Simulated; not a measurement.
IrO2 (rutile, P4_2/mnm) under volume change, plane-wave PAW PBEsol, shape and atoms relaxed at each volume.

```json
[
 {"V (Å³/atom)": "9.563", "E − E(relaxed) (meV/atom)": "92.3", "P (GPa)": "34.14"},
 {"V (Å³/atom)": "9.879", "E − E(relaxed) (meV/atom)": "38.6", "P (GPa)": "20.81"},
 {"V (Å³/atom)": "10.194", "E − E(relaxed) (meV/atom)": "9.1", "P (GPa)": "9.53"},
 {"V (Å³/atom)": "10.509", "E − E(relaxed) (meV/atom)": "0.0", "P (GPa)": "0.00"},
 {"V (Å³/atom)": "10.824", "E − E(relaxed) (meV/atom)": "8.1", "P (GPa)": "-8.04"},
 {"V (Å³/atom)": "11.140", "E − E(relaxed) (meV/atom)": "30.8", "P (GPa)": "-14.79"},
 {"V (Å³/atom)": "11.455", "E − E(relaxed) (meV/atom)": "65.6", "P (GPa)": "-20.45"}
]
```

Task: What does a third-order Birch–Murnaghan fit give for V₀, B₀ and B′?

Result: V₀ = 10.51 Å³/atom, B₀ = 290 GPa, B′ = 4.7.

The PBEsol relaxation kept the symmetry of its start. The run is not spin-polarised. The volume moved by -16 % from the start of the relaxation. Scalar-relativistic: spin–orbit coupling is off unless named, which matters more the heavier the elements.

Potentials: the later of the program's two PAW sets.
